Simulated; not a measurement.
Data:

NbC (rock salt, Fm-3m), a = b = c = 4.4817 Å, α = β = γ = 90.00°; the cell used has 2 atoms.

This is the r²SCAN-relaxed structure.

Task: All from plane-wave PAW r²SCAN, unless another level is named. Estimate the electronic character.

Result: metallic (no gap).

Task: Predict the formation energy from the elements (no fitted shifts).

Result: -0.64 eV/atom.

Task: Predict the density of states at the Fermi level.

Result: 0.35 states/eV per atom (mean over ±0.08 eV).

Task: What about the gap with spin–orbit coupling?

Result: none (metallic).

The r²SCAN relaxation kept the symmetry of its start; of distortions, only those at the zone centre were tested. The run is not spin-polarised. The references are the lowest solids computed at this level, not always the standard phases. Spin–orbit coupling is left out wherever it is not named.

Potentials: the later of the program's two PAW sets.
